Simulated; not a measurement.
## Property card for Nb₄CoP

Nb₄CoP:
```cif
data_Co2Nb8P2
_chemical_formula_sum 'P2 Co2 Nb8'
_space_group_name_H-M_alt 'P 1'
_space_group_IT_number 1
_cell_length_a 6.12171
_cell_length_b 6.12171
_cell_length_c 4.99855
_cell_angle_alpha 90.000
_cell_angle_beta 90.000
_cell_angle_gamma 90.000
loop_
_space_group_symop_operation_xyz
  'x, y, z'
loop_
_atom_site_label
_atom_site_type_symbol
_atom_site_fract_x
_atom_site_fract_y
_atom_site_fract_z
_atom_site_occupancy
P1 P 0.50000 0.50000 0.25000 1
P2 P 0.50000 0.50000 0.75000 1
Co1 Co 0.00000 0.00000 0.25000 1
Co2 Co 0.00000 0.00000 0.75000 1
Nb1 Nb 0.15786 0.66622 0.00000 1
Nb2 Nb 0.33378 0.15786 0.00000 1
Nb3 Nb 0.84214 0.33378 0.00000 1
Nb4 Nb 0.66622 0.84214 0.00000 1
Nb5 Nb 0.15786 0.33378 0.50000 1
Nb6 Nb 0.33378 0.84214 0.50000 1
Nb7 Nb 0.84214 0.66622 0.50000 1
Nb8 Nb 0.66622 0.15786 0.50000 1
```

Space group P4/mcc (No. 124); conventional cell a = b = 6.1217 Å, c = 4.9986 Å, α = β = γ = 90.00°.

Method: r²SCAN in a plane-wave PAW code. The cell and atoms are relaxed at this level. Other levels are named where they apply.

### Cell and energy

| Quantity | Value |
|---|---|
| Volume per atom | 15.61 Å³ |
| Density | 8.18 g/cm³ |
| Formation energy from the elements (no fitted shifts) | -0.45 eV/atom |

### Electronic structure

| Item | Result |
|---|---|
| Electronic character | metallic (no gap) |
| Density of states at the Fermi level | 0.74 states/eV per atom (mean over ±0.08 eV) |
| Gap with spin–orbit coupling | none (metallic) |

### Magnetism

| Quantity | Value |
|---|---|
| Magnetic order | non-magnetic (starting moments vanished) |

### Mechanics

| Property | Result |
|---|---|
| Bulk modulus (Birch–Murnaghan fit) | 204 GPa |
| Pressure derivative B′ | 3.9 |

### Charges

| Property | Result |
|---|---|
| Bader charges | P -1.38, Co -1.28, Nb +0.66 e |

The workflow started from an entry of the Crystallography Open Database (COD). Whether it is the stable phase at ambient conditions was not checked. The r²SCAN relaxation kept the symmetry of its start; whether a distortion lowers the energy is not shown. The workflow began spin-polarised and lost its moments. The references are the lowest solids computed at this level, not always the standard phases. Spin–orbit coupling is left out wherever it is not named.

Potentials: the later of the program's two PAW sets.
